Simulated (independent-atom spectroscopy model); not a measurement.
# Ion backscattering of CaFeSO

Material: CaFeSO, density 3.457 g/cm³ (from a cell in the Crystallography Open Database). Calculated for a thin film: kinematic factor at the mean atomic weight, Rutherford cross section in the laboratory frame with L'Ecuyer screening, area = atoms × cross section. Energy loss, isotope splitting and nuclear resonances are left out, resolution is ideal, and atoms about as light as the ion give no peak.

Input settings:

```yaml
task: "rbs"
elements: ["Ca", "Fe", "S", "O"]
counts: [1, 1, 1, 1]
density: 3.457   # g/cm^3
ion: "H"
ion_energy: 0.3   # MeV
scattering_angle: 170   # deg
```

Conditions: 0.3 MeV ¹H ions, scattering angle 170°.

| energy (keV) | assignment | relative intensity | kinematic factor | cross section (b/sr) |
| --- | --- | --- | --- | --- |
| 233.6 | O | 9.5 | 0.7786 | 0.926 |
| 264.8 | S | 38.1 | 0.8827 | 3.71 |
| 271.5 | Ca | 59.4 | 0.9050 | 5.79 |
| 279.3 | Fe | 100.0 | 0.9309 | 9.75 |

**Question.** How do the shares of the listed intensity compare with the atomic fractions?

**Answer.** Fe: 48.3 % of the intensity, 25.0 % of the atoms; Ca: 28.7 % of the intensity, 25.0 % of the atoms; S: 18.4 % of the intensity, 25.0 % of the atoms; O: 4.6 % of the intensity, 25.0 % of the atoms. The Rutherford cross section grows roughly as Z².
